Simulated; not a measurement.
A bilayer cut from bulk CdI$_{2}$ (CdI2 type), in the bulk's stacking and in-plane cell, with 15 Å of vacuum. The upper layer (atoms 4 to 6) slides over the lower.

```
CELL_PARAMETERS angstrom
      4.24228     0.00000     0.00000
      2.12114     3.67393     0.00000
      0.00000     0.00000    25.28564
ATOMIC_POSITIONS crystal
  I  0.66667 0.66667 0.29568
  Cd 0.00000 0.00000 0.36448
  I  0.33333 0.33333 0.43304
  I  0.66667 0.66667 0.56696
  Cd 0.00000 0.00000 0.63552
  I  0.33333 0.33333 0.70432
```

In-plane vectors a = (4.242, 0.000) Å, b = (2.121, 3.674) Å, area 15.59 Å². The shift is s times the vector a (length 4.242 Å), so s = 1 restores the start. Atoms relax along the normal only. γ = [E(shift) − E(0)] / area.

The numbers are results of PBE-D3(BJ) (plane waves to 420 eV, PAW, scalar-relativistic), not measurements. k mesh 9×9×1 (Γ-centred), Fermi-Dirac smearing 0.05 eV. Energies are extrapolated to zero smearing. CdI2 was relaxed with its symmetry unable to fall. Spin-orbit coupling is left out, though I is heavy. The PAW data are the program's earlier set. The zero of γ is zero shift.

| s | γ (mJ/m²) |
|---|---|
| 0.000 | 0.0 |
| 0.083 | 5.9 |
| 0.167 | 19.5 |
| 0.250 | 33.8 |
| 0.333 | 44.8 |
| 0.417 | 51.4 |
| 0.500 | withheld |
| 0.583 | 51.4 |
| 0.667 | 44.8 |
| 0.750 | 33.8 |
| 0.833 | 19.5 |
| 0.917 | 5.9 |

Question: Fit a Fourier form (three harmonics of 1 − cos and sin) to the given rows and predict γ at s = 0.500.

Answer: Least squares on the 11 given rows: γ = (26.33)·[1 − cos(2πs)] + (3.50)·[1 − cos(4πs)] + (0.54)·[1 − cos(6πs)], in mJ/m²; root-mean-square residual 0.05 mJ/m². At 0.500 the fit gives 53.7 mJ/m²; the calculation gives 53.5 mJ/m², so the interpolation is off by 0.2 (+0.4 %). 

(The slope of γ gives the shear force per area between the displaced halves; near zero shift its curvature is an elastic stiffness.)
